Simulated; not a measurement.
An unnamed-code run. Input:

Unnamed-code input:
```yaml
crystal:
  lattice:
    - [4.0013429662, 0.0, 0.0]
    - [-2.0006714831, 3.465264658, 0.0]
    - [0.0, 0.0, 4.8737766105]
  atoms:
    - { symbol: Al, position: [0.0, 0.0, 0.0] }
    - { symbol: Al, position: [0.3333333333, 0.6666666667, 0.6483575362] }
    - { symbol: Al, position: [0.6666666667, 0.3333333333, 0.3516424638] }
    - { symbol: Ni, position: [0.3333333333, 0.6666666667, 0.1461936013] }
    - { symbol: Ni, position: [0.6666666667, 0.3333333333, 0.8538063987] }
kpoints:
  mp_grid: { grid: [12, 12, 9] }
hamiltonian:
  xc: r2scan
  pseudopotentials: { kind: paw }
scf:
  occupations: { method: gaussian, width: 0.1 }
relax:
  f_tol: 0.01
  max_steps: 60
  cell: { stress_tol: 0.015 }
output: { eigenvalues: true }
```

Output (shortened):

```
Relaxation: its limit of steps is 60 (relax.max_steps)
Pseudopotentials: kind: paw
Pseudopotential: Al, paw, valence charge 3
Pseudopotential: Ni, paw, valence charge 18
Functional definition: r2SCAN
Crystal: 5 atoms, lattice volume = 67.578 Å³
Basis set: ecut = 500 eV, 1751 PW (Γ), exchange–correlation on 120×120×144 points (64 copies of the dense FFT grid, shifted against one another)
Bands: 28, of which v1, the nominal top of the filled ones, is band 23 counted from 1 (22 counted from 0)
Symmetry: 12 space group operations
Space group: P-3m1 (ITA 164), of the structure as read, at distance tolerance 4.1e-5 Å
k-points: 143 of 1296
PAW frozen core: Al, regenerated for the run's functional
PAW frozen core: Ni, regenerated for the run's functional
Initial wavefunctions: pseudopotential atomic-orbital guess
Eigensolver: davidson
Functional: x = r2scan, c = r2scan; τ floored in thin density (d = 2e-4 eV/Å³)
all-band conjugate gradients solve this SCF's bands
SCF 1 converged in 10 iterations: F = -13315.021089 eV  dr2 = 2.63e-8
relax step   1: F+E_penalty+E_count = -13315.02108912 eV  Δ(F+E_penalty+E_count) = +0.000e0 eV  max|allowed force component| = 8.879e-3 eV/Å  Δτ_max = 0.0000 Å  P = +0.007 GPa  Ω = 67.578 Å³  (10 SCF iters, dr2 threshold 1.00e-7 eV, accepted)
density extrapolation: transplant  |δρ|_rms = 3.410e-2 e/Å³  SAD shift = 5.606e-3 e/Å³
Crystal: 5 atoms, lattice volume = 67.587 Å³
Initial density: handed on by an earlier stage of this run
Initial wavefunctions: those handed on with the density
SCF 2 converged in 5 iterations: F = -13315.021787 eV  dr2 = 1.31e-7
relax step   2: F+E_penalty+E_count = -13315.02178718 eV  Δ(F+E_penalty+E_count) = -6.981e-4 eV  max|allowed force component| = 5.225e-3 eV/Å  Δτ_max = 0.0004 Å  P = +0.004 GPa  Ω = 67.587 Å³  energy of the carried Pulay correction = -2.908e-6 eV  (5 SCF …
density extrapolation: transplant  |δρ|_rms = 3.411e-2 e/Å³  SAD shift = 4.604e-3 e/Å³
Crystal: 5 atoms, lattice volume = 67.596 Å³
SCF 3 converged in 5 iterations: F = -13315.021963 eV  dr2 = 1.06e-7
relax step   3: F+E_penalty+E_count = -13315.02196289 eV  Δ(F+E_penalty+E_count) = -1.757e-4 eV  max|allowed force component| = 1.396e-3 eV/Å  Δτ_max = 0.0007 Å  P = -0.004 GPa  Ω = 67.596 Å³  energy of the carried Pulay correction = -6.008e-6 eV  (5 SCF …
Crystal: 5 atoms, lattice volume = 67.596 Å³
Initial wavefunctions: pseudopotential atomic-orbital guess (no wavefunctions were taken with the density)
SCF 4 converged in 8 iterations: F = -13315.021970 eV  dr2 = 1.48e-12
relax step   4: F+E_penalty+E_count = -13315.02197048 eV  Δ(F+E_penalty+E_count) = -7.588e-6 eV  max|allowed force component| = 1.315e-3 eV/Å  Δτ_max = 0.0000 Å  P = -0.004 GPa  Ω = 67.596 Å³  stress off target by 6.23e-3 GPa  SCF on the basis re-selected at …
SCF converged after 8 iterations
Free energy (F): -13315.021970 eV
Harris-Foulkes:  -13315.021970 eV  (|F-HF|=0.00e0)
Internal energy: -13315.016149 eV  (E = F + TS)
E sigma→0 (E₀):  -13315.019060 eV
Entropy (-TS):   -0.005821 eV (-1.164 meV/atom)
Fermi energy:    11.258657 eV
--- Per-component energies (eV) ---
  E_band       = -809.861869
  E_kinetic    = 644.689331
  E_local      = -10253.257976  (includes V_loc(G=0)·N_el)
  E_nonlocal   = 1306.775747
  E_hartree    = 4469.161460
  E_xc         = -271.875248
  E_vxc        = -334.509262  (∫ρ·V_xc dr)
  E_paw        = -4709.143416  (= ΣΔE_a)
  E_vpaw       = -1134.134064  (= ΣTr[D̂ρ^β])
  E_aug_tail   = 0.000465  (compensation charges beyond the density's cutoff)
  E_vtau       = 22.250880  (kinetic-family band-sum trace: ∫τ·v_τ [+ j·A + Jᵃ·Aᵃ] dr)
  E_ewald      = -4500.586052
  E_core_change = -0.780461  (= ΣΔE_core)
  E_smearing   = -0.005821  (= −TS)
  E_closure    = 0.000000  (closes the sum)
  Σ components = -13315.021970   (vs F -13315.021970, Δ=0.00e0)
--- Forces (eV/Å), atoms counted from 1 ---
  atom   1  Al     0.00000000     0.00000000     0.00000000
  atom   2  Al     0.00000000     0.00000000    -0.00017915
  atom   3  Al     0.00000000     0.00000000     0.00017915
  atom   4  Ni     0.00000000     0.00000000    -0.00131514
  atom   5  Ni     0.00000000     0.00000000     0.00131514
  max |Σ_I F_I| component: 2.31e-17 eV/Å
--- Stress (GPa, compression-positive) ---
       -0.006231       0.000000       0.000000
        0.000000      -0.006231       0.000000
        0.000000       0.000000       0.001122
  P = ⅓ Tr σ = -0.0038 GPa (-0.038 kbar)
  The stress holds the Pulay correction. Without it, at fixed plane waves, as pw.x and ABINIT print it: P = -0.0682 GPa
  The stress includes an estimate of the error left by incomplete SCF convergence (largest component 0.0000 GPa).
--- Band table (eV; the first three rows and the last of 143) ---
  k-point 0: bands = ["-95.7644", "-95.7590", "-54.7210", "-54.7060", "-54.6814", "-54.6814", "-54.6595", "-54.6595", "0.1362", "5.7787", "6.2212", "7.5216", "7.5216", "8.1770", "8.1770", "9.0621", "9.0621", "9.4380", "9.5432", "9.5432", "9.9324", "12.5217", …
  k-point 1: bands = ["-95.7643", "-95.7590", "-54.7210", "-54.7060", "-54.6814", "-54.6814", "-54.6595", "-54.6595", "0.2162", "5.0391", "6.7496", "7.5101", "7.5101", "8.1647", "8.1647", "9.0861", "9.0861", "9.3060", "9.5495", "9.5495", "10.4273", "12.6086", …
  k-point 2: bands = ["-95.7644", "-95.7590", "-54.7210", "-54.7061", "-54.6814", "-54.6814", "-54.6595", "-54.6595", "0.4528", "4.0682", "7.1770", "7.4822", "7.4822", "8.1333", "8.1333", "9.1559", "9.1559", "9.2087", "9.5540", "9.5540", "11.5080", "12.8673", …
  k-point 142: bands = ["-95.7616", "-95.7616", "-54.7169", "-54.7169", "-54.6850", "-54.6673", "-54.6673", "-54.6564", "5.1566", "5.2049", "5.2049", "5.9521", "5.9521", "6.6989", "8.4727", "8.4727", "8.6127", "9.2435", "9.3774", "9.3774", "9.5402", "9.8532", …
  band table: 28 of 28 bands, residual norms ≤ 1.0e-3 eV
--- Relaxed structure (3 steps of the walk, 3 accepted, 1 SCFs on fresh bases) ---
  F+E_penalty+E_count = -13315.02197048 eV   max|allowed force component| = 1.315e-3 eV/Å   (the final SCF, on the basis selected at the relaxed cell)
to start a new deck from the relaxed geometry:
  cell:  # Å, volume = 67.5956 Å³
    - [4.008444881660378, 0.0, 0.0]
    - [-2.004222440830189, 3.4714150971875952, 0.0]
    - [0.0, 0.0, 4.857758531836168]
  atoms:
    - { symbol: Al, position: [0.0, 0.0, 0.0] }
    - { symbol: Al, position: [0.3333333333333333, 0.6666666666666666, 0.648291237852987] }
    - { symbol: Al, position: [0.6666666666666666, 0.3333333333333333, 0.351708762147013] }
    - { symbol: Ni, position: [0.3333333333333333, 0.6666666666666666, 0.14620972209293667] }
    - { symbol: Ni, position: [0.6666666666666666, 0.3333333333333333, 0.8537902779070635] }
```

Cost: about 110 core-seconds (a rough figure) on shared cores.

The workflow started from a Materials Project entry (that database holds measured and hypothetical structures alike); the Crystallography Open Database copy checked does not list it. Its standing as an ambient phase is unchecked. Symmetry was held in the r²SCAN relaxation; whether a distortion lowers the energy is not shown. No spin polarisation was allowed.

Potentials: the later of the program's two PAW sets.

The unnamed code is a plane-wave DFT program.
